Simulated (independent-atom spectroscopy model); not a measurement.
# Photoelectron survey of Ce₂Zn₁₇

Material: Ce₂Zn₁₇, density 7.628 g/cm³ (from a DFT-relaxed cell). Peak areas are calculated for a homogeneous solid (computed cross sections, dipole angular factors, TPP-2M paths, tabulated binding energies of the elements, no chemical shifts). The TPP-2M gap parameter is set to 0, which shortens the paths if the solid is an insulator. Listed are full shells bound by more than 14 eV, with kinetic energy above 150 eV and area above 1 % of the strongest (a doublet is listed only if both partners pass the cuts on binding and kinetic energy, and then whole if its stronger partner passes 1 %); Auger lines and the 2s levels of N, O and F are left out, and shallow levels are bands in real solids.

Conditions: photon energy 1253.6 eV, 90° between source and analyser.

```
binding energy (eV)  assignment  relative intensity
               88.6    Zn 3p3/2                29.9
               91.4    Zn 3p1/2                15.4
              109.0       Ce 4d                12.4
              139.8       Zn 3s                16.0
              206.5    Ce 4p3/2                 4.8
              223.2    Ce 4p1/2                 2.2
              291.0       Ce 4s                 1.9
              883.8    Ce 3d5/2                22.5
              902.4    Ce 3d3/2                14.8
             1021.8    Zn 2p3/2               100.0
             1044.9    Zn 2p1/2                48.2
```

Q: How do the shares of the listed intensity compare with the atomic fractions?

A: Zn: 78.1 % of the intensity, 89.5 % of the atoms; Ce: 21.9 % of the intensity, 10.5 % of the atoms. Subshell cross sections and mean free paths differ from peak to peak.
